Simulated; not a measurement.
Q: Monolayer Mo2H2NO2 (M2XT2 MXene (fcc sites)-type, P-3m1 in the vacuum cell, 7 atoms) is relaxed with the unnamed program at the PBE level (PAW). What in-plane lattice and thickness result?

A: a = 2.828 Å; 7.72 Å between the outermost nuclei.

Electronic character: metallic. Work function: 2.28 eV. Gap with spin–orbit coupling: none. Highest zone-centre frequency: 3445 cm⁻¹. Dynamical stability at Γ: no clearly imaginary mode.

The layer was typed in or built on a layer type; whether it exists free-standing was not checked. The PBE relaxation kept the symmetry of its start. The workflow began spin-polarised and lost its moments. No Hubbard U is applied. As this level gives no gap, phonon frequencies hold no LO–TO term and depend on the k-mesh and smearing (Fermi–Dirac, 0.1 eV here). Spin–orbit coupling is left out wherever it is not named.

Potentials: the later of the program's two PAW sets.
